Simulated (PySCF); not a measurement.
## Data sheet of C4H7Br (SMILES CC1(Br)CC1)

**Molecular properties.** Dipole moment: 2.08 D (B3LYP/def2-TZVP, PySCF) [1]. Dipole moment: 2.04 D (PBE/def2-TZVP, PySCF) [1]. Highest occupied level: -7.22 eV (B3LYP/def2-TZVP, PySCF) [1]. Highest occupied level: -6.20 eV (PBE/def2-TZVP, PySCF) [1]. Mean static polarisability: 66.6 bohr³ (B3LYP/def2-TZVP, PySCF) [1]. Mean static polarisability: 68.0 bohr³ (PBE/def2-TZVP, PySCF) [1]. Orbital gap: 6.88 eV (B3LYP/def2-TZVP, PySCF) [1]. Orbital gap: 5.10 eV (PBE/def2-TZVP, PySCF) [1].

[1] gas phase, geometry r2SCAN-D4/def2-SVP.

Levels differ between rows, so values are not all on one footing.
